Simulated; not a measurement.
An input:

Input:
```yaml
crystal:
  lattice:
    - [0.0, 1.7888521861, 1.7888521861]
    - [1.7888521861, 0.0, 1.7888521861]
    - [1.7888521861, 1.7888521861, 0.0]
  atoms:
    - { symbol: Cu, position: [0.0, 0.0, 0.0] }
kpoints:
  mp_grid: { grid: [20, 20, 20] }
hamiltonian:
  xc: r2scan
  pseudopotentials: { kind: paw }
scf:
  occupations: { method: gaussian, width: 0.1 }
relax:
  f_tol: 0.01
  max_steps: 60
  cell: { stress_tol: 0.03 }
output: { eigenvalues: true }
```

Q: How many symmetry operations and irreducible k-points will the run report?

A: 48 operations, 256 of 8000 k-points.

Q: With a cutoff of 500 eV, how many plane waves at Γ?

A: 283.

It took around 16 core-seconds (rough) on shared server cores.

Space group Fm-3m (fcc (Cu type)). The r²SCAN relaxation kept the symmetry of its start. No spin polarisation was allowed.

Potentials: the later of the program's two PAW sets.

The program is a plane-wave DFT code.
